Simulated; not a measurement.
The relaxed structure here is a generated cell of Al2Au: the first start was made by placing the elements on the sites of a structure type, and the end was not matched to a known phase here, so it may be hypothetical.

A relaxed structure of Al₂Au. Level of theory: PBEsol (plane waves to 420 eV, PAW, scalar-relativistic).

```cif
data_Al4Au2
_chemical_formula_sum 'Al4 Au2'
_space_group_name_H-M_alt 'P 1'
_space_group_IT_number 1
_cell_length_a 5.45886
_cell_length_b 5.45886
_cell_length_c 5.45886
_cell_angle_alpha 123.415
_cell_angle_beta 123.415
_cell_angle_gamma 84.180
loop_
_space_group_symop_operation_xyz
  'x, y, z'
loop_
_atom_site_label
_atom_site_type_symbol
_atom_site_fract_x
_atom_site_fract_y
_atom_site_fract_z
_atom_site_occupancy
Al1 Al 0.32361 0.32361 0.00000 1
Al2 Al 0.42639 0.92639 0.50000 1
Al3 Al 0.67639 0.67639 0.00000 1
Al4 Al 0.07361 0.57361 0.50000 1
Au1 Au 0.75000 0.25000 0.50000 1
Au2 Au 0.00000 0.00000 0.00000 1
```

**Question.** Find the space group and the Wyckoff positions (tolerance 0.01 Å).

**Answer.** Space group I4₁/amd, origin choice 1 (No. 141); a = b = 5.1747 Å, c = 8.1020 Å, α = β = γ = 90.00°

| atom | site | symmetry | x | y | z |
|---|---|---|---|---|---|
| Al | 8e | 2mm. | 0.0000 | 0.0000 | 0.3236 |
| Au | 4a | -4m2 | 0.0000 | 0.0000 | 0.0000 |

**Question.** Give the shortest distances between elements (the closest pairs, up to four, under 3.6 Å).

**Answer.** Al–Au 2.62 Å; Al–Al 2.72 Å; Au–Au 3.29 Å.

- Volume per atom = 18.08 Å³
- Band gap = zero (metallic)
- Density of states at the Fermi level = about 0.38 states/eV/atom (0.05 eV Fermi–Dirac broadening, 13×13×13 k-mesh)

No spin polarisation in the result.

The run could not lose the symmetry of its start, so the end can be a saddle point.
